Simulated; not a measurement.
**Stress against strain in TiB2**

```
CELL_PARAMETERS angstrom
3.02920 0.00000 0.00000
-1.51460 2.62336 0.00000
0.00000 0.00000 3.22840
ATOMIC_POSITIONS crystal
Ti 0.00000 0.00000 0.00000
B 0.33333 0.66667 0.50000
B 0.66667 0.33333 0.50000
```

Atom numbers follow the list: Ti1, B2, B3.

The cell comes from COD entry 2002799, which wasn't checked; take it as a given geometry.

These are results of DFT, PBEsol, all-electron LAPW, scalar-relativistic, not measurements.

Settings: a Γ-centred 15×15×13 k mesh, Fermi–Dirac smearing of 0.08 eV, basis error target 1 meV/atom, no spin polarisation.

The strain is applied along the Cartesian axes of the cell as listed (the other components stay zero). Fractional coordinates are held (clamped ions).

σ is the change of stress from the unstrained cell, whose pressure is -5.16 GPa (positive in compression); in σ tension is positive, so slopes are stress–strain coefficients at that pressure. In a metal the k mesh adds noise.

Only quantities that a quadratic follows smoothly over the whole series are listed; rougher ones are left out.

```tsv
εxx = εyy	σzz (GPa)	σxx (GPa)
-0.0300	-6.41	-24.25
-0.0200	-4.05	-15.45
0.0000	0.00	0.00
0.0100	1.73	6.75
0.0200	3.28	12.91
0.0300	4.66	18.54
```

Fit the series and read off the stiffness at zero strain.

Least-squares fits y = p0 + p1 x + p2 x² to the rows give σzz (GPa): p1 = 184, p2 = -970; σxx (GPa): p1 = 712, p2 = -3100. So C13 + C23 = 184 GPa and C11 + C12 = 712 GPa, for these axes.

One run, at εxx = εyy = -0.0100, is withheld. Predict its row.

The fits give -1.94, -7.45; the run gave -1.93, -7.39.

Timing: 7 timed runs behind this (inputs of 3 atoms) took 17 to 30 s of wall time each (median 20 s), on one thread of Arm Neoverse V2 or Intel Xeon Platinum 8488C (Sapphire Rapids). Launch command: `dft run input.yaml --threads 1 --pin off --max-ram 6144MiB --backend cpu --events-out ev --progress --plain --runs-dir out`. The hosts were shared, so the times are rough. The program was a development build.
